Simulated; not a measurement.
SiRu:
```
SiRu
1.0
    2.90971     0.00000     0.00000
    0.00000     2.90971     0.00000
    0.00000     0.00000     2.90971
Si Ru
1 1
Direct
  0.50000   0.50000   0.50000
  0.00000   0.00000   0.00000
```

Relaxed with PBEsol.

Problem. Decompose the optical modes at the zone centre into irreducible representations, and say which are infrared and Raman allowed.

Solution. Point group m-3m: Γ_opt = T1u. Infrared: T1u. Raman: none.

Problem. Assign frequencies (DFPT, PBEsol in a plane-wave PAW code).

Solution. T1u 241 cm⁻¹.

Space group Pm-3m (CsCl type). The first step of the workflow began from a Materials Project structure, measured or hypothetical; the Crystallography Open Database copy checked does not list it. Its standing as an ambient phase is unchecked. Symmetry was held in the PBEsol relaxation; whether a distortion lowers the energy is not shown. No spin polarisation was allowed. As this level gives no gap, phonon frequencies hold no LO–TO term and depend on the k-mesh and smearing (Fermi–Dirac, 0.1 eV here).

Potentials: the earlier of the program's two PAW sets. The files were generated under PBE; for other functionals the program regenerates the frozen cores, and for LDA and PBEsol the local potential too.
